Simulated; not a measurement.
According to r²SCAN in a plane-wave PAW code, In2Au in the fluorite or antifluorite type structure (Fm-3m) relaxes to a = 6.570 Å. Au has 8 nearest neighbours from 2.84 Å (cubic). Its formation energy from the elements is -0.31 eV/atom, with no fitted shifts.

Electronic character: metallic (no gap).

The first step of the workflow began from a Materials Project structure, measured or hypothetical; the Crystallography Open Database files this formula in space group No. 225, but the cells were not matched. Its standing as an ambient phase is unchecked. Symmetry was held in the r²SCAN relaxation; its stability against distortions is not shown here. The references are the lowest solids computed at this level, not always the standard phases. Spin–orbit coupling is left out wherever it is not named.

Potentials: the earlier of the program's two PAW sets. The files were generated under PBE; for other functionals the program regenerates the frozen cores, and for LDA and PBEsol the local potential too.
